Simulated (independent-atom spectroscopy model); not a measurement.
Simulated survey. Each area is atoms × Dirac-Hartree-Slater cross section × dipole angular factor (unpolarised light) × TPP-2M mean free path, with flat transmission and tabulated elemental binding energies, so there are no chemical shifts. The TPP-2M gap parameter is set to 0, which shortens the paths if the solid is an insulator. Listed are full shells bound by more than 14 eV, with kinetic energy above 150 eV and area above 1 % of the strongest (a doublet is listed only if both partners pass the cuts on binding and kinetic energy, and then whole if its stronger partner passes 1 %); Auger lines and the 2s levels of N, O and F are left out, and shallow levels are bands in real solids. Conditions: photon energy 1253.6 eV, 54.7° between source and analyser; density 7.657 g/cm³.

Task: Every element of the compound shows at least one peak. Which elements are present, and in what ratio?

```
binding energy (eV)  relative intensity
               16.8                 1.6
               19.3                0.77
               66.2                21.5
               68.0                11.1
              102.5                13.7
              105.3                 9.4
              110.8                11.7
              188.0                 1.8
              196.0                 8.7
              205.8                 4.1
              274.7                 3.3
              836.0                49.5
              852.7               100.0
              853.0                33.2
              870.0                50.0
             1008.6                23.1
```

In this model the signal per atom, relative to the largest, is 1.00 for the peak at 836.0, 0.505 for the peak at 852.7, 0.0362 for the peak at 188.0.

Result: LaNi₄B. Assignments: 16.8 La 5p3/2, 19.3 La 5p1/2, 66.2 Ni 3p3/2, 68.0 Ni 3p1/2, 102.5 La 4d5/2, 105.3 La 4d3/2, 110.8 Ni 3s, 188.0 B 1s, 196.0 La 4p3/2, 205.8 La 4p1/2, 274.7 La 4s, 836.0 La 3d5/2, 852.7 Ni 2p3/2, 853.0 La 3d3/2, 870.0 Ni 2p1/2, 1008.6 Ni 2s. Intensity over signal per atom gives La 49.5/1.00 ≈ 50, Ni 100.0/0.505 ≈ 200, B 1.8/0.0362 ≈ 50, in the ratio 1 : 4 : 1.
